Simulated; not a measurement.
Cu3(C6S6), a layered framework with its sheets stacked eclipsed:
```yaml
crystal:
  lattice:
    - [8.70117, 0.00000, 0.00000]
    - [-4.35058, 7.53543, 0.00000]
    - [0.00000, 0.00000, 3.54280]
  atoms:
    - { symbol: C, position: [0.18673, 0.09337, 0.00000] }
    - { symbol: C, position: [0.90663, 0.09337, 0.00000] }
    - { symbol: C, position: [0.90663, 0.81327, 0.00000] }
    - { symbol: C, position: [0.81327, 0.90663, 0.00000] }
    - { symbol: C, position: [0.09337, 0.90663, 0.00000] }
    - { symbol: C, position: [0.09337, 0.18673, 0.00000] }
    - { symbol: S, position: [0.41527, 0.20763, 0.00000] }
    - { symbol: S, position: [0.79237, 0.20763, 0.00000] }
    - { symbol: S, position: [0.79237, 0.58473, 0.00000] }
    - { symbol: S, position: [0.58473, 0.79237, 0.00000] }
    - { symbol: S, position: [0.20763, 0.79237, 0.00000] }
    - { symbol: S, position: [0.20763, 0.41527, 0.00000] }
    - { symbol: Cu, position: [0.50000, 0.00000, 0.00000] }
    - { symbol: Cu, position: [0.00000, 0.50000, 0.00000] }
    - { symbol: Cu, position: [0.50000, 0.50000, 0.00000] }
```

Relaxed with r²SCAN+D4. Special points in fractions of this cell's reciprocal vectors: Γ (0.000, 0.000, 0.000); M (0.500, 0.000, 0.000); K (0.333, 0.333, 0.000); A (0.000, 0.000, 0.500); L (0.500, 0.000, 0.500); H (0.333, 0.333, 0.500).

**Question.** List the band energies nearest the Fermi level at these points for r²SCAN+D4 in a plane-wave PAW code.

**Answer.** In eV from the Fermi level; about four levels below and three above (degenerate sets whole), none deeper than 8.9 eV; points with the same levels are listed once.

```
k                          below                above
-  -----------------------------  -------------------
Γ        -1.33 -1.33 -1.15 -0.82       0.77 0.77 1.61
M        -0.27 -0.17 -0.09 -0.03       0.49 3.48 3.57
K        -0.64 -0.49 -0.49 -0.24  0.18 0.18 3.84 3.84
A        -1.06 -1.06 -0.66 -0.66       1.75 2.31 2.31
L        -1.95 -1.75 -1.23 -1.01       0.08 0.10 2.09
H  -1.64 -1.64 -0.45 -0.21 -0.21       2.35 2.35 2.60
```

Space group P6/mmm. The cell is a constructed model of the framework, with flat sheets stacked eclipsed; neither database checked (COD, Materials Project) lists it. Whether it is the stable phase at ambient conditions was not checked. The r²SCAN+D4 relaxation kept the symmetry of its start. At this level the phase is mechanically unstable. No spin polarisation was allowed. With an odd number of electrons in the cell and no spin polarisation, the count alone makes it a metal.

Potentials: the later of the program's two PAW sets.
